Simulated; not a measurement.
Relaxed-ion elastic tensor of MgSe (zinc blende, F-43m) in GPa (Voigt order), DFT-PBEsol with PAW potentials; density 3.28 g/cm³, 26.16 Å³ per atom.

```
58.6  42.0  42.0   0.0   0.0   0.0
42.0  58.6  42.0   0.0   0.0   0.0
42.0  42.0  58.6   0.0   0.0   0.0
 0.0   0.0   0.0  22.3   0.0   0.0
 0.0   0.0   0.0   0.0  22.3   0.0
 0.0   0.0   0.0   0.0   0.0  22.3
```

**Question.** Is the crystal mechanically stable?

**Answer.** Yes: the smallest eigenvalue of C is 16.6 GPa.

**Question.** Work out the Voigt, Reuss and Hill averages.

**Answer.** K_V = 47.5, K_R = 47.5, K_H = 47.5; G_V = 16.7, G_R = 13.3, G_H = 15.0 GPa.

**Question.** Give Young's modulus, Poisson's ratio, Pugh's ratio and the universal anisotropy index.

**Answer.** E = 9KG/(3K + G) = 40.7 GPa; ν = 0.36; K/G = 3.17 (ductile by the Pugh limit of 1.75); A_U = 5G_V/G_R + K_V/K_R − 6 = 1.26.

**Question.** Estimate the sound speeds and the Debye temperature.

**Answer.** v_l = √((K + 4G/3)/ρ) = 4540 m/s, v_t = √(G/ρ) = 2140 m/s, mean 2410 m/s; Θ = (h/k)(3n/4πV)^(1/3) v_m = 242 K.

**Question.** Give the Zener ratio and Young's modulus along [100], [110] and [111].

**Answer.** A = 2C44/(C11 − C12) = 2.68; 1/E = S11 − 2(S11 − S12 − S44/2)Γ with Γ = 0, 1/4, 1/3 gives 23.6, 42.4, 57.8 GPa.

**Question.** Solve the Christoffel equation for the three sound speeds along [100], [110], [111].

**Answer.** Eigenvalues of C_ijkl n_j n_l equal ρv² (piezoelectric stiffening left out). In km/s, slowest first: [100] 2.61, 2.61, 4.23; [110] 1.59, 2.61, 4.71; [111] 1.99, 1.99, 4.85.

The cell is a constructed one: a structure type filled with these elements; the Crystallography Open Database copy checked does not list it. COD files the formula under space group No. 225, so this cell is another polymorph or a model. Its standing as an ambient phase is unchecked. Symmetry was held in the PBEsol relaxation; phonons on a q-mesh show no instability.

Potentials: the later of the program's two PAW sets.
